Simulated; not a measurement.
AlN in space group P4_2/mnm (No. 136; Al on 4g, N on 4f), PBEsol (plane waves, PAW). The conduction-band minimum lies at Γ, with 1 equivalent valley. Second derivatives d²E/dk² of the lowest band at one valley (eV·Å²), along Cartesian directions:

```json
[
 {"direction": "[100]", "d²E/dk²": "23.90"},
 {"direction": "[010]", "d²E/dk²": "23.90"},
 {"direction": "[001]", "d²E/dk²": "22.12"},
 {"direction": "[110]", "d²E/dk²": "23.90"},
 {"direction": "[101]", "d²E/dk²": "23.01"},
 {"direction": "[011]", "d²E/dk²": "23.01"}
]
```

Question: Find the principal effective masses, the density-of-states mass and the conductivity mass.

Answer: Off-diagonal terms follow from H_xy = H[110] − (H_xx + H_yy)/2, and m*/mₑ = 7.620 eV·Å² over each eigenvalue: 0.32, 0.32, 0.34. One valley's DOS mass (m₁m₂m₃)^(1/3) = 0.33, conductivity mass 3/(Σ 1/mᵢ) = 0.33 mₑ.

Question: What effective density of states Nc follows at 300 K for parabolic valleys?

Answer: Nc = 2.509e19 × 1 × (0.33)^(3/2) ≈ 4.8e18 cm⁻³.

Question: With the computed static dielectric constant 8.33 (mean of the diagonal), estimate a hydrogenic donor's binding energy and radius.

Answer: E = 13.606 eV × 0.33/8.33² ≈ 65 meV; a = 0.529 Å × ε/m* ≈ 13 Å. Semilocal masses tend to be too small when the gap is underestimated.

The start of the workflow was typed in or built on a structure type; neither database checked (COD, Materials Project) lists it. It is not the phase usual at ambient conditions (space group No. 186, 216). The cell was relaxed with PBEsol under the symmetry of its start; whether a distortion lowers the energy is not shown.

Potentials: the earlier of the program's two PAW sets. The files were generated under PBE; for other functionals the program regenerates the frozen cores, and for LDA and PBEsol the local potential too.
